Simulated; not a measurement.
Q: Write an input for a single-point calculation of CmCl2 with PBE+U (U_eff = 4 eV on Cm 5f) (scalar-relativistic), a cutoff of 420 eV (density cutoff 4 times that), a Γ-centred 8×8×8 mesh and Gaussian smearing of 0.05 eV, with collinear spin, starting moments 7.64, 0.00, 0.00 μB on the atoms in order. Forces, stress and eigenvalues are wanted, and also Löwdin populations, the open shells' occupation matrices. No search for lower electronic states. The structure:
```
CELL_PARAMETERS angstrom
-1.7402619974 1.7402619974 7.0337249605
1.7402619974 -1.7402619974 7.0337249605
1.7402619974 1.7402619974 -7.0337249605
ATOMIC_POSITIONS crystal
Cm 0.0000000000 0.0000000000 0.0000000000
Cl 0.3848273376 0.3848273376 0.0000000000
Cl 0.6151726624 0.6151726624 0.0000000000
```

A: 
```yaml
crystal:
  lattice:
    - [-1.7402619974, 1.7402619974, 7.0337249605]
    - [1.7402619974, -1.7402619974, 7.0337249605]
    - [1.7402619974, 1.7402619974, -7.0337249605]
  atoms:
    - { symbol: Cm, position: [0.0, 0.0, 0.0], spin: 7.64 }
    - { symbol: Cl, position: [0.3848273376, 0.3848273376, 0.0] }
    - { symbol: Cl, position: [0.6151726624, 0.6151726624, 0.0] }
basis:
  ecutwfc: 420
  ecutrho_ratio: 4
kpoints:
  mp_grid: { grid: [8, 8, 8] }
hamiltonian:
  xc: pbe
  hubbard: { sites: [{ species: Cm, l: f, u_eff: 4.0 }] }
scf:
  occupations: { method: gaussian, width: 0.05 }
  lower_state_search: "off"
output:
  forces: true
  stress: true
  eigenvalues: true
  populations: true
  hubbard: { sites: [{ species: Cm, l: f }] }
magnetization:
  spin_polarized: true
```

Run as written, it has 32 valence electrons, 1639 plane waves at Γ, 16 symmetry operations and 59 irreducible k-points; it took 14 SCF iterations in all. It took about 28 core-seconds on a shared host.

The structure was built from a prototype; whether the compound forms in it isn't claimed.
